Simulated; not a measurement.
Input file for the program:

Input:
```yaml
crystal:
  lattice:
    - [3.0990009404, 0.0, 0.0]
    - [-1.5495004702, 2.7109227684, 0.0]
    - [0.0, 0.0, 37.0]
  periodic: [true, true, false]
  atoms:
    - { symbol: F, position: [0.0, 0.0, 0.4307693079] }
    - { symbol: Ti, position: [0.3333333333, 0.6666666667, 0.463476181] }
    - { symbol: C, position: [0.6666666667, 0.3333333333, 0.4932202298] }
    - { symbol: Ti, position: [0.0, 0.0, 0.5234702066] }
    - { symbol: Cl, position: [0.3333333333, 0.6666666667, 0.5692306921] }
kpoints:
  mp_grid: { grid: [24, 24, 1] }
hamiltonian:
  xc: r2scan
  dispersion: d4
  pseudopotentials: { kind: paw }
scf:
  occupations: { method: gaussian, width: 0.05 }
relax:
  f_tol: 0.005
  max_steps: 150
output:
  eigenvalues: true
  stress: true
  write_potential: true
  volumetric_format: []
```

Output (shortened):

```
WARN output.stress: scf.convergence.dr2_threshold = 2.5e-8 eV (the default of a walk held to its f_tol) is looser than the 5e-10 eV advised for a printed …
Pseudopotential: F, paw, valence charge 7
Pseudopotential: Ti, paw, valence charge 12
Pseudopotential: C, paw, valence charge 4
Pseudopotential: Cl, paw, valence charge 7
Functional definition: r2SCAN
Crystal: 5 atoms, lattice volume = 310.843 Å³
Basis set: ecut = 500 eV, 7919 PW (Γ), exchange–correlation on 96×96×1080 points (64 copies of the dense FFT grid, shifted against one another)
Bands: 26, of which v1, the nominal top of the filled ones, is band 21 counted from 1 (20 counted from 0)
Symmetry: 2 space group operations
Space group: Cm (ITA 8), of the structure as read, at distance tolerance 6.8e-5 Å
k-points: 157 of 576 (time reversal used)
SCF iter   1: F=—  HF=-7160.949347 eV  |F-HF|=—  |Δ(HF+E_count)|=         —  Δρ=8.23e-3  dr2=9.04e-1  dr2_τ=2.43e-1  ethr=1.77e-3  ⟨swp⟩=10.7  Hψ=27297  notcnv=0
preconditioner: auto → LDOS
SCF iter   2: F=—  HF=-7161.039910 eV  |F-HF|=—  |Δ(HF+E_count)|=   9.06e-2  Δρ=6.68e-3  dr2=2.22e-1  dr2_τ=1.65e-2  ethr=1.77e-3  ⟨swp⟩=3.0  Hψ=8885  notcnv=0  defer=114
SCF iter   3: F=—  HF=-7161.005331 eV  |F-HF|=—  |Δ(HF+E_count)|=   3.46e-2  Δρ=2.26e-3  dr2=4.92e-2  dr2_τ=1.64e-3  ethr=5.28e-4  ⟨swp⟩=3.0  Hψ=8410  notcnv=0  defer=114
SCF iter   4: F=—  HF=-7161.002210 eV  |F-HF|=—  |Δ(HF+E_count)|=   3.12e-3  Δρ=8.29e-4  dr2=5.57e-3  dr2_τ=1.14e-4  ethr=1.17e-4  ⟨swp⟩=2.8  Hψ=7274  notcnv=0  defer=114
SCF iter   5: F=—  HF=-7161.002051 eV  |F-HF|=—  |Δ(HF+E_count)|=   1.60e-4  Δρ=2.40e-4  dr2=2.84e-4  dr2_τ=5.61e-6  ethr=1.33e-5  ⟨swp⟩=3.1  Hψ=7755  notcnv=0  defer=114
SCF iter   6: F=—  HF=-7161.002008 eV  |F-HF|=—  |Δ(HF+E_count)|=   4.23e-5  Δρ=1.16e-4  dr2=5.81e-5  dr2_τ=3.50e-6  ethr=6.76e-7  ⟨swp⟩=3.2  Hψ=8984  notcnv=0  defer=114
SCF iter   7: F=—  HF=-7161.002004 eV  |F-HF|=—  |Δ(HF+E_count)|=   3.86e-6  Δρ=3.63e-5  dr2=9.29e-6  dr2_τ=1.77e-7  ethr=1.38e-7  ⟨swp⟩=3.1  Hψ=7535  notcnv=0  defer=114
SCF iter   8: F=—  HF=-7161.002005 eV  |F-HF|=—  |Δ(HF+E_count)|=   3.11e-7  Δρ=1.44e-5  dr2=7.09e-7  dr2_τ=6.40e-8  ethr=2.21e-8  ⟨swp⟩=3.0  Hψ=7629  notcnv=0  defer=114
SCF iter   9: F=-7161.002005 eV  HF=-7161.002005 eV  |F-HF|=1.04e-8  |Δ(HF+E_count)|=   1.03e-7  Δρ=4.93e-6  dr2=8.67e-8  dr2_τ=7.28e-9  ethr=1.49e-9  ⟨swp⟩=23.8  Hψ=47248  notcnv=0
SCF 1 converged in 9 iterations: F = -7161.002005 eV  dr2 = 8.67e-8
  Residual-converged pass: ⟨swp⟩=1.0  Hψ=4713  notcnv=0  max |occ|·‖R‖ = 7.1e-9 eV (tolerance 1.0e-8 eV)  dr2=8.67e-8  dr2_τ=7.28e-9  dr2_onsite=3.54e-9  max |Δocc| = 6.4e-10
relax step   1: F+E_penalty+E_count = -7161.00200480 eV  Δ(F+E_penalty+E_count) = +0.000e0 eV  max|allowed force component| = 5.435e-2 eV/Å  Δτ_max = 0.0000 Å  (9 SCF iters, dr2 threshold 6.25e-7 eV, accepted)
Crystal: 5 atoms, lattice volume = 310.843 Å³
iter 1 solved again at ethr=2.13e-6 eV; its pass at ethr=3.10e-3 eV (dr2=8.94e-4 eV) is discarded
SCF iter   1: F=—  HF=-7160.999166 eV  |F-HF|=—  |Δ(HF+E_count)|=         —  Δρ=4.64e-4  dr2=8.59e-4  dr2_τ=1.22e-2  ethr=2.13e-6  ⟨swp⟩=2.9  Hψ=14714  notcnv=0  defer=114
preconditioner: auto → LDOS
SCF iter   2: F=—  HF=-7161.002725 eV  |F-HF|=—  |Δ(HF+E_count)|=   3.56e-3  Δρ=1.87e-4  dr2=9.23e-5  dr2_τ=1.87e-5  ethr=2.04e-6  ⟨swp⟩=2.4  Hψ=7564  notcnv=0  defer=114
SCF iter   3: F=—  HF=-7161.002649 eV  |F-HF|=—  |Δ(HF+E_count)|=   7.57e-5  Δρ=7.31e-5  dr2=2.31e-5  dr2_τ=2.36e-6  ethr=2.20e-7  ⟨swp⟩=4.0  Hψ=10254  notcnv=0  defer=114
SCF iter   4: F=—  HF=-7161.002647 eV  |F-HF|=—  |Δ(HF+E_count)|=   2.11e-6  Δρ=1.59e-5  dr2=8.23e-7  dr2_τ=9.32e-8  ethr=5.50e-8  ⟨swp⟩=2.1  Hψ=5841  notcnv=0  defer=114
SCF iter   5: F=—  HF=-7161.002647 eV  |F-HF|=—  |Δ(HF+E_count)|=   7.66e-8  Δρ=6.01e-6  dr2=2.51e-7  dr2_τ=6.23e-9  ethr=4.40e-10  ⟨swp⟩=22.7  Hψ=49609  notcnv=0
SCF iter   6: F=-7161.002647 eV  HF=-7161.002647 eV  |F-HF|=5.13e-8  |Δ(HF+E_count)|=   1.69e-8  Δρ=2.66e-6  dr2=7.21e-8  dr2_τ=4.31e-10  ethr=4.40e-10  ⟨swp⟩=13.0  Hψ=33420  notcnv=0
SCF 2 converged in 6 iterations: F = -7161.002647 eV  dr2 = 7.21e-8
relax step   2: F+E_penalty+E_count = -7161.00264730 eV  Δ(F+E_penalty+E_count) = -6.425e-4 eV  max|allowed force component| = 3.716e-2 eV/Å  Δτ_max = 0.0108 Å  (6 SCF iters, dr2 threshold 1.85e-7 eV, accepted)
Crystal: 5 atoms, lattice volume = 310.843 Å³
SCF iter   1: F=—  HF=-7161.002583 eV  |F-HF|=—  |Δ(HF+E_count)|=         —  Δρ=1.05e-4  dr2=3.32e-5  dr2_τ=5.96e-4  ethr=9.02e-7  ⟨swp⟩=2.9  Hψ=11529  notcnv=0
preconditioner: auto → LDOS
SCF iter   2: F=—  HF=-7161.002739 eV  |F-HF|=—  |Δ(HF+E_count)|=   1.55e-4  Δρ=4.93e-5  dr2=6.90e-6  dr2_τ=1.14e-6  ethr=7.91e-8  ⟨swp⟩=3.0  Hψ=9667  notcnv=0
SCF iter   3: F=—  HF=-7161.002739 eV  |F-HF|=—  |Δ(HF+E_count)|=   3.18e-7  Δρ=1.74e-5  dr2=1.23e-6  dr2_τ=1.17e-7  ethr=1.64e-8  ⟨swp⟩=2.9  Hψ=7321  notcnv=0
SCF iter   4: F=-7161.002739 eV  HF=-7161.002739 eV  |F-HF|=9.56e-9  |Δ(HF+E_count)|=   5.18e-8  Δρ=4.37e-6  dr2=3.83e-8  dr2_τ=6.21e-9  ethr=2.05e-10  ⟨swp⟩=17.9  Hψ=48998  notcnv=0
SCF 3 converged in 4 iterations: F = -7161.002739 eV  dr2 = 3.83e-8
  Residual-converged pass: ⟨swp⟩=1.0  Hψ=4726  notcnv=0  max |occ|·‖R‖ = 7.1e-9 eV (tolerance 1.0e-8 eV)  dr2=3.83e-8  dr2_τ=6.21e-9  dr2_onsite=8.22e-9  max |Δocc| = 3.9e-11
relax step   3: F+E_penalty+E_count = -7161.00273897 eV  Δ(F+E_penalty+E_count) = -9.167e-5 eV  max|allowed force component| = 1.782e-2 eV/Å  Δτ_max = 0.0020 Å  (4 SCF iters, dr2 threshold 8.63e-8 eV, accepted)
Crystal: 5 atoms, lattice volume = 310.843 Å³
SCF iter   1: F=—  HF=-7161.002691 eV  |F-HF|=—  |Δ(HF+E_count)|=         —  Δρ=1.05e-4  dr2=1.67e-5  dr2_τ=3.39e-4  ethr=4.31e-7  ⟨swp⟩=2.1  Hψ=9528  notcnv=0
preconditioner: auto → LDOS
SCF iter   2: F=—  HF=-7161.002767 eV  |F-HF|=—  |Δ(HF+E_count)|=   7.59e-5  Δρ=4.94e-5  dr2=3.23e-6  dr2_τ=3.78e-7  ethr=3.98e-8  ⟨swp⟩=3.5  Hψ=10436  notcnv=0
SCF iter   3: F=—  HF=-7161.002766 eV  |F-HF|=—  |Δ(HF+E_count)|=   6.23e-7  Δρ=8.11e-6  dr2=1.49e-7  dr2_τ=1.02e-8  ethr=7.68e-9  ⟨swp⟩=3.2  Hψ=8420  notcnv=0
SCF iter   4: F=-7161.002766 eV  HF=-7161.002766 eV  |F-HF|=6.05e-9  |Δ(HF+E_count)|=   1.34e-7  Δρ=3.56e-6  dr2=2.68e-8  dr2_τ=3.95e-9  ethr=1.74e-10  ⟨swp⟩=18.9  Hψ=44645  notcnv=0
SCF 4 converged in 4 iterations: F = -7161.002766 eV  dr2 = 2.68e-8
relax step   4: F+E_penalty+E_count = -7161.00276641 eV  Δ(F+E_penalty+E_count) = -2.744e-5 eV  max|allowed force component| = 2.417e-3 eV/Å  Δτ_max = 0.0020 Å  (4 SCF iters, dr2 threshold 7.31e-8 eV, accepted)
Crystal: 5 atoms, lattice volume = 310.843 Å³
iter 1 solved again at ethr=6.34e-11 eV; its pass at ethr=3.10e-3 eV (dr2=2.66e-8 eV) is discarded
SCF iter   1: F=—  HF=-7161.002766 eV  |F-HF|=—  |Δ(HF+E_count)|=         —  Δρ=3.56e-6  dr2=2.68e-8  dr2_τ=3.96e-9  ethr=6.34e-11  ⟨swp⟩=1.0  Hψ=11932  notcnv=0
preconditioner: auto → LDOS
SCF iter   2: F=-7161.002766 eV  HF=-7161.002766 eV  |F-HF|=1.09e-8  |Δ(HF+E_count)|=   6.35e-9  Δρ=2.42e-6  dr2=2.04e-8  dr2_τ=2.03e-9  ethr=5.95e-11  ⟨swp⟩=12.8  Hψ=41693  notcnv=0
SCF 5 converged in 2 iterations: F = -7161.002766 eV  dr2 = 2.04e-8
relax step   5: F+E_penalty+E_count = -7161.00276641 eV  Δ(F+E_penalty+E_count) = -1.558e-9 eV  max|allowed force component| = 2.465e-3 eV/Å  Δτ_max = 0.0000 Å  (2 SCF iters, accepted)
Crystal: 5 atoms, lattice volume = 310.843 Å³
iter 1 solved again at ethr=4.92e-11 eV; its pass at ethr=3.10e-3 eV (dr2=2.06e-8 eV) is discarded
SCF iter   1: F=—  HF=-7161.002766 eV  |F-HF|=—  |Δ(HF+E_count)|=         —  Δρ=2.41e-6  dr2=2.04e-8  dr2_τ=2.03e-9  ethr=4.92e-11  ⟨swp⟩=1.0  Hψ=28305  notcnv=0
preconditioner: auto → LDOS
SCF iter   2: F=-7161.002766 eV  HF=-7161.002766 eV  |F-HF|=1.08e-8  |Δ(HF+E_count)|=  1.78e-10  Δρ=2.26e-6  dr2=1.90e-8  dr2_τ=1.95e-9  ethr=4.86e-11  ⟨swp⟩=14.6  Hψ=39276  notcnv=0
SCF 6 converged in 2 iterations: F = -7161.002766 eV  dr2 = 1.90e-8
WARN: The output density's exchange-correlation potential varies sharply where the density is thin …
the relaxation is at rest under the 2 symmetry operations that the run kept from its start: a minimum is not shown …
SCF converged after 2 iterations
Stability not checked: this state was not tested for a lower state beside it, because too few of the mixer's solves of this state at the end of the SCF gave a …
Free energy (F): -7161.002766 eV
Harris-Foulkes:  -7161.002766 eV  (|F-HF|=1.08e-8)
Internal energy: -7160.999235 eV  (E = F + TS)
E sigma→0 (E₀):  -7161.001001 eV
Entropy (-TS):   -0.003531 eV (-0.706 meV/atom)
Fermi energy:    -4.545737 eV
--- Per-component energies (eV) ---
  E_band       = -1067.768288
  E_kinetic    = 1009.265517
  E_local      = -139575.810188  (includes V_loc(G=0)·N_el)
  E_nonlocal   = 139.859100
  E_hartree    = 69169.179384
  E_xc         = -420.693469
  E_vxc        = -587.410731  (∫ρ·V_xc dr)
  E_paw        = -3082.480558  (= ΣΔE_a)
  E_vpaw       = -429.381994  (= ΣTr[D̂ρ^β])
  E_aug_tail   = 0.001284  (compensation charges beyond the density's cutoff)
  E_vtau       = 37.351778  (kinetic-family band-sum trace: ∫τ·v_τ [+ j·A + Jᵃ·Aᵃ] dr)
  E_ewald      = 65600.688645
  E_disp       = -0.309463  (pairwise vdW)
  E_core_change = -0.699486  (= ΣΔE_core)
  E_smearing   = -0.003531  (= −TS)
  E_closure    = 0.000000  (closes the sum)
  Σ components = -7161.002766   (vs F -7161.002766, Δ=0.00e0)
  [band-id]    e_kinetic+e_local+e_nonlocal+2·e_hartree+e_vxc+e_vpaw+e_augmentation_tail+e_vtau = -1067.766466   (vs E_band -1067.768288, Δ=1.82e-3)
--- Forces (eV/Å), atoms counted from 1 ---
  atom   1  F      0.00000000    -0.00245697     0.00002191
  atom   2  Ti     0.00000000     0.00194557    -0.00041896
  atom   3  C      0.00000000     0.00045314     0.00023410
  atom   4  Ti     0.00000000    -0.00029638     0.00036306
  atom   5  Cl     0.00000000     0.00027851    -0.00012827
  max |Σ_I F_I| component: 7.61e-5 eV/Å
--- 2D stress c σ (N/m, compression-positive) ---
        1.983492       0.000000       0.000000
        0.000000       0.676048       0.000000
        0.000000       0.000000       0.000000
  P = ½ c Tr σ = 1.3298 N/m
--- Band table (eV; the first three rows and the last of 157) ---
  k-point 0: bands = ["-64.6850", "-64.3566", "-40.1125", "-39.7161", "-39.7130", "-39.5928", "-39.4125", "-39.4116", "-31.3022", "-23.0814", "-17.0902", "-12.3027", "-11.5650", "-11.5439", "-10.9363", "-8.4806", "-8.4114", "-8.4002", "-7.0503", "-6.9755", …
  k-point 1: bands = ["-64.6842", "-64.3560", "-40.1103", "-39.7220", "-39.7175", "-39.5903", "-39.4177", "-39.4126", "-31.2993", "-23.0644", "-17.0728", "-12.2830", "-11.5955", "-11.5440", "-10.9247", "-8.5802", "-8.4013", "-8.3490", "-7.1581", "-7.0081", …
  k-point 2: bands = ["-64.6820", "-64.3542", "-40.1039", "-39.7465", "-39.7217", "-39.5847", "-39.4327", "-39.4156", "-31.2910", "-23.0142", "-17.0217", "-12.2269", "-11.6719", "-11.5447", "-10.9036", "-8.7509", "-8.4060", "-8.2913", "-7.4418", "-7.0960", …
  k-point 156: bands = ["-64.6386", "-64.3199", "-40.0581", "-39.9867", "-39.8809", "-39.6396", "-39.5678", "-39.5262", "-31.1475", "-21.8974", "-15.9123", "-12.3952", "-11.8033", "-11.7347", "-11.5212", "-10.3509", "-10.0478", "-9.0829", "-8.5797", …
--- Relaxed structure (5 steps of the walk, 5 accepted, 0 SCFs on fresh bases) ---
  F+E_penalty+E_count = -7161.00276641 eV   max|allowed force component| = 2.465e-3 eV/Å
  cell:  # Å, volume = 310.8426 Å³
    - [3.0990009404, 0.0, 0.0]
    - [-1.5495004702, 2.7109227684, 0.0]
    - [0.0, 0.0, 37.0]
  atoms:
    - { symbol: F, position: [0.00048583806679742696, 0.000971676133595076, 0.43055429834384107] }
    - { symbol: Ti, position: [0.3342701550994358, 0.668540310198872, 0.4633758042670293] }
    - { symbol: C, position: [0.6668497841298335, 0.33369956825966696, 0.49321360467274294] }
    - { symbol: Ti, position: [-0.0005680236073271568, -0.0011360472146540916, 0.5235696587158943] }
    - { symbol: Cl, position: [0.3322955796612599, 0.6645911593225201, 0.569453251400492] }
```

Cost: roughly 21 core-minutes on shared cores.

This run is a variant of the relaxed cell: strain -1 % along x, +0 % along y, atoms relaxed. It was run without spin polarisation; magnetic states of the Ti layers were not tried.

The layer was typed in or built on a layer type; whether it exists free-standing was not checked. The strained cell keeps its size and symmetry.

Potentials: the later of the program's two PAW sets.

The program is a plane-wave DFT code.
